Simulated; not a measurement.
# Settings and field gradients in InP with Zn replacing In

Cell: a supercell of InP (zinc blende type, F-43m) built from a COD entry (the entry's cell lengths or inner coordinates differ somewhat from later room-temperature determinations), with all atoms left at the host's positions.

Space group F-43m (No. 216); a = 17.5830 Å.

| site | Wyckoff | site symmetry | x | y | z |
| --- | --- | --- | --- | --- | --- |
| Zn | 4a | -43m | 0.0000 | 0.0000 | 0.0000 |
| In2 | 48h | ..m | 0.1667 | 0.0000 | 0.1667 |
| In5 | 16e | .3m | 0.3333 | 0.8333 | 0.1667 |
| In9 | 16e | .3m | 0.6667 | 0.6667 | 0.3333 |
| In15 | 24f | 2.mm | 0.5000 | 0.6667 | 0.5000 |
| P28 | 16e | .3m | 0.0833 | 0.9167 | 0.0833 |
| P29 | 24g | 2.mm | 0.2500 | 0.9167 | 0.2500 |
| P33 | 48h | ..m | 0.5833 | 0.7500 | 0.4167 |
| P41 | 16e | .3m | 0.4167 | 0.5833 | 0.4167 |
| P54 | 4c | -43m | 0.7500 | 0.2500 | 0.7500 |

One atom of each set is listed; the run and its k-mesh use a cell of 54 atoms with edges of 12.43, 12.43, 12.43 Å.

Reference run. The numbers come from a DFT calculation (PBE, plane waves and PAW, scalar-relativistic, collinear spin, 420 eV cutoff, Γ-centred 2×2×2 k-points, Fermi–Dirac smearing 0.01 eV). Start moments as typed (μB): 1 on each Zn, none on the rest.

It gives V_zz (10²¹ V/m²) P28 -1.88 (η 0.00), In2 -1.55 (η 0.14), among others. Each of these runs changes the input as listed (caps on SCF iterations aside):

A. kpoints.mp_grid.grid: [2, 2, 2] → [1, 1, 1]
B. scf.lower_state_search: not typed → off

**Question.** How does each run end, and how far do the gradients move?

**Answer.** 

| run | P28 V_zz (η) | In2 V_zz (η) | largest change of a gradient tensor, all atoms | note |
| --- | --- | --- | --- | --- |
| A | -2.19 (0.00) | -1.94 (0.10) | 0.40 | converged; mesh coarser than the reference's; absolute moment 0.0 → 1.0 μB |
| B | -1.88 (0.00) | -1.55 (0.14) | 0.00 | converged |

Run A moves them most, on In2 (V_zz from -1.55 to -1.94). Run A holds the Γ point alone as its k-mesh, so its numbers aren't properties of the crystal.

On the reference run: The defect repeats with the cell of 54 atoms, so it feels its images: sites between two images don't show the values beside a lone defect, and zeros or small values of η there can come from the images' arrangement. The defect cell has no gap above 0.1 eV on its mesh, so the values can hang on the smearing and the k-mesh. Without spin–orbit coupling (the program notes it for In) the gradients can shift by some per cent, and by up to a factor of two, as the program warns. The start moments die out, and the run ends without spin. The neighbours have not yet relaxed around the defect (largest force 0.92 eV/Å), so a real crystal will differ.

Time and hardware: 3 timed runs behind this (inputs of 54 atoms) took 38 s to 2.2 min of wall time each, on 4 threads of Arm Neoverse V1. Launch command: `dft run input.yaml --threads 4 --pin off --max-ram 10240MiB --backend cpu --events-out ev --progress --plain --runs-dir out`. The machines were shared, and the program was a development build.
